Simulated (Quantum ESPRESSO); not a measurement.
```xyz
9
Lattice="4.9150 0.0000 0.0000 -2.4575 4.2565 0.0000 0.0000 0.0000 5.4313" Properties=species:S:1:pos:R:3 pbc="T T T"
Si     1.3051     2.2606     0.0000
Si     2.3047     0.0000     1.8104
Si    -1.1523     1.9959     3.6209
O      0.3073     1.7596     4.2630
O      0.7800     3.6428     0.6421
O     -1.0873     3.1106     2.4525
O      1.3702     1.1459     1.1683
O      2.7648     2.4969     4.7892
O      3.2375     0.6137     2.9788
```
Geometry: a computed entry of the Materials Project; it was not checked against measured cells. It is SiO2 in P3₁21. Stability against distortions was not tested. Forces on the atoms reach 0.13 eV/Å at this level.

A lattice sum over point charges, one formal value an element (Si +4, O -2), with no Sternheimer factor, costs far less than a self-consistent run. Taken along the main axis of each site's self-consistent tensor, it gives:

```json
[
 {"site": "Si (atoms 1, 2, 3)", "V along that axis, point charges (a.u.)": "-0.023"},
 {"site": "O (atoms 4, 5, 6, 7, 8, 9)", "V along that axis, point charges (a.u.)": "0.413"}
]
```

Task: How do the values of the PAW reconstruction of the field gradient on a scalar-relativistic PBE ground state (a modified build of Quantum ESPRESSO, JTH datasets) compare?

Result: 
```csv
site,"Vzz, PAW (a.u.)",PAW over point charges
Si,0.086,-3.7
O,0.927,2.2
```
Along that axis the sign differs on Si.  Cores are frozen. Against all-electron runs on small test molecules, this scheme's |Vzz| missed by −6 % on Si, −2 to +6 % on O.
